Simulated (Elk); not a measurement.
## MnO: levels along high-symmetry lines

```xyz
4
Lattice="3.3717 0.0000 0.0000 -1.6859 2.9200 0.0000 0.0000 0.0000 5.3855" Properties=species:S:1:pos:R:3 pbc="T T T"
Mn    0.0000    1.9467    0.0590
Mn    1.6859    0.9733    2.7518
O     0.0000    1.9467    2.0221
O     1.6859    0.9733    4.7148
```

Atoms are numbered in the order listed.

The conventional cell has a = 3.372 Å, b = 3.372 Å, c = 5.386 Å, α = 90.00°, β = 90.00°, γ = 120.00°. Around Mn (atom 1) lie 4 O at 1.96 to 2.08 Å. O (atom 3) is surrounded by 4 Mn at 1.96 to 2.08 Å.

The cell comes from COD entry 4117966, which wasn't checked; take it as a given geometry.

Semilocal functionals without U often leave such compounds metallic or with too small a gap, and the real magnetic order may differ.

Runs of this kind can end on a higher state of the open shell or of the magnetic order, so this needn't be the ground state of the method.

These are results of Elk 11.2.3 with local patches, DFT, PBE, all-electron APW+lo, Dirac cores, scalar-relativistic bands, not measurements.

Settings: a Γ-centred 10×10×6 k mesh, Fermi–Dirac smearing of 0.0544 eV, R·Kmax = 8 on the mean sphere radius, lmax = 10, spin-polarised from start moments Mn1 up, Mn2 up, ending with a cell moment of 9.99 μB; no run of a second program bears this one out, and levels, gaps and moments can depend on Elk's basis and start.

Points in fractions of the reciprocal vectors of this cell: Γ (0, 0, 0), M (0.5, 0, 0), K (0.333, 0.333, 0), A (0, 0, 0.5), L (0.5, 0, 0.5), H (0.333, 0.333, 0.5). The path joins them by straight lines in the order Γ–M–K–Γ–A–L–H–A–L; legs that retrace an earlier one aren't tabulated. Energies are in eV from the Fermi level.

(1) Metal or insulator at this level of theory?

(2) Tabulate bands 23 to 29 of the spin-up channel, counted from the lowest band of the run, along the path.

Results:

(1) No gap opens: metallic or semimetallic.

(2) 
```csv
k (1/Å),point,band 23,band 24,band 25,band 26,band 27,band 28,band 29
0.00,Γ,-1.09,-1.09,-0.03,-0.03,0.04,3.72,5.60
0.14,,-1.16,-1.13,-0.08,-0.05,0.06,3.89,5.62
0.29,,-1.23,-1.02,-0.12,-0.11,0.04,4.35,5.68
0.43,,-1.39,-0.90,-0.21,-0.18,0.29,5.00,5.77
0.57,,-1.58,-1.07,-0.37,-0.35,0.97,5.59,6.00
0.72,,-1.78,-1.41,-0.59,-0.50,1.82,5.76,6.25
0.86,,-1.97,-1.79,-0.77,-0.65,2.72,5.45,5.81
1.00,,-2.09,-1.92,-0.87,-0.74,3.60,4.59,5.82
1.08,M,-2.11,-1.93,-0.89,-0.75,3.90,4.30,5.83
1.14,,-2.11,-1.90,-0.92,-0.74,3.93,4.32,5.82
1.28,,-2.08,-1.79,-1.10,-0.74,4.20,4.53,5.79
1.42,,-2.05,-1.66,-1.30,-0.85,4.67,4.86,5.75
1.56,,-2.03,-1.51,-1.46,-1.07,5.22,5.25,5.71
1.70,K,-2.00,-1.50,-1.33,-1.33,5.50,5.69,5.85
1.84,,-1.95,-1.67,-1.25,-1.14,4.75,5.71,5.97
1.97,,-1.88,-1.83,-0.99,-0.92,3.74,5.74,6.34
2.11,,-2.04,-1.65,-0.75,-0.71,2.73,5.75,6.78
2.25,,-1.95,-1.36,-0.53,-0.51,1.78,5.73,6.61
2.39,,-1.69,-1.06,-0.35,-0.32,0.92,5.54,5.98
2.53,,-1.48,-0.88,-0.20,-0.17,0.26,4.93,5.76
2.66,,-1.31,-1.01,-0.12,-0.10,0.05,4.31,5.68
2.80,,-1.17,-1.12,-0.07,-0.04,0.06,3.88,5.62
2.94,Γ,-1.09,-1.09,-0.03,-0.03,0.04,3.72,5.60
3.07,,-1.07,-1.07,-0.06,-0.06,0.06,3.45,5.87
3.20,,-0.98,-0.98,-0.16,-0.16,0.16,2.88,6.46
3.33,,-0.85,-0.85,-0.30,-0.30,0.44,2.21,7.18
3.46,,-0.68,-0.67,-0.48,-0.48,0.93,1.54,7.99
3.52,A,-0.58,-0.58,-0.58,-0.58,1.22,1.22,8.43
3.59,,-0.61,-0.61,-0.59,-0.59,1.25,1.25,8.44
3.74,,-0.79,-0.79,-0.63,-0.63,1.47,1.47,8.49
3.88,,-1.06,-1.06,-0.72,-0.72,1.83,1.83,8.45
4.02,,-1.21,-1.21,-0.85,-0.85,2.28,2.28,8.06
4.17,,-1.21,-1.21,-1.00,-1.00,2.79,2.79,7.43
4.31,,-1.22,-1.22,-1.16,-1.16,3.29,3.29,6.82
4.46,,-1.29,-1.29,-1.24,-1.24,3.70,3.70,6.34
4.60,L,-1.34,-1.34,-1.25,-1.25,3.88,3.88,6.15
4.74,,-1.45,-1.45,-1.20,-1.20,4.02,4.02,6.16
4.87,,-1.63,-1.63,-1.17,-1.17,4.41,4.41,6.20
5.01,,-1.81,-1.81,-1.18,-1.18,4.92,4.92,6.26
5.15,,-1.96,-1.96,-1.19,-1.19,5.40,5.40,6.24
5.22,H,-1.99,-1.99,-1.19,-1.19,5.50,5.50,6.21
5.29,,-1.96,-1.96,-1.19,-1.19,5.39,5.39,6.27
5.43,,-1.80,-1.80,-1.17,-1.17,4.79,4.79,6.56
5.56,,-1.63,-1.63,-1.12,-1.12,4.09,4.09,6.91
5.70,,-1.46,-1.46,-1.06,-1.06,3.41,3.41,7.30
5.84,,-1.34,-1.34,-0.97,-0.97,2.79,2.79,7.76
5.98,,-1.28,-1.28,-0.84,-0.84,2.25,2.25,8.22
6.12,,-1.04,-1.04,-0.72,-0.72,1.80,1.80,8.47
6.26,,-0.78,-0.78,-0.63,-0.63,1.45,1.45,8.48
6.39,,-0.60,-0.60,-0.59,-0.59,1.25,1.25,8.44
6.46,A,-0.58,-0.58,-0.58,-0.58,1.22,1.22,8.43
```

Time and hardware: the Elk run behind this (4 atoms in its input) took 25 min of wall time on one thread of Intel Xeon Platinum 8488C (Sapphire Rapids). Launch command: `OMP_NUM_THREADS=1 elk`. The host was shared with other jobs.
